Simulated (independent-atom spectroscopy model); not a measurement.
# X-ray reflectivity of TiSi₂ / Pt / InP

Calculated: specular X-ray reflectivity by Parratt recursion with Névot-Croce roughness and Henke factors; no beam divergence or background; θ is the grazing angle of incidence, not 2θ. Photon energy 8047.8 eV; layers from the top.

```csv
layer,density (g/cm³),thickness (nm),roughness of its top (nm)
TiSi₂,3.96,2.46,0.81
Pt,20.1,3.37,0.45
InP,4.81,substrate,0.66
```

(θ (°), log₁₀ R): (0.100, -0.01), (0.150, -0.02), (0.200, -0.03), (0.250, -0.05), (0.300, -0.08), (0.350, -0.17), (0.400, -0.25), (0.450, -0.35), (0.500, -0.46), (0.550, -0.59), (0.600, -0.73), (0.650, -0.88), (0.700, -1.05), (0.750, -1.22), (0.800, -1.39), (0.850, -1.56), (0.900, -1.73), (0.950, -1.90), (1.000, -2.08), (1.050, -2.25), (1.100, -2.44), (1.150, -2.64), (1.200, -2.86), (1.250, -3.10), (1.300, -3.38), (1.350, -3.67), (1.400, -3.94), (1.450, -4.05), (1.500, -3.99), (1.550, -3.88), (1.600, -3.79), (1.650, -3.73), (1.700, -3.71), (1.750, -3.71), (1.800, -3.73), (1.850, -3.77), (1.900, -3.82), (1.950, -3.89), (2.000, -3.98), (2.050, -4.07), (2.100, -4.18), (2.150, -4.29), (2.200, -4.41), (2.250, -4.54), (2.300, -4.68), (2.350, -4.81), (2.400, -4.95), (2.450, -5.09), (2.500, -5.22), (2.550, -5.33), (2.600, -5.43), (2.650, -5.52), (2.700, -5.59), (2.750, -5.64), (2.800, -5.69), (2.850, -5.74), (2.900, -5.79), (2.950, -5.84), (3.000, -5.90), (3.050, -5.96)

The reflectivity stays below one half from 0.45° on. Away from its ends the grid shows 1 minimum deeper than 0.02 in log₁₀ R, and log₁₀ R is -6.0 at 3.05°.
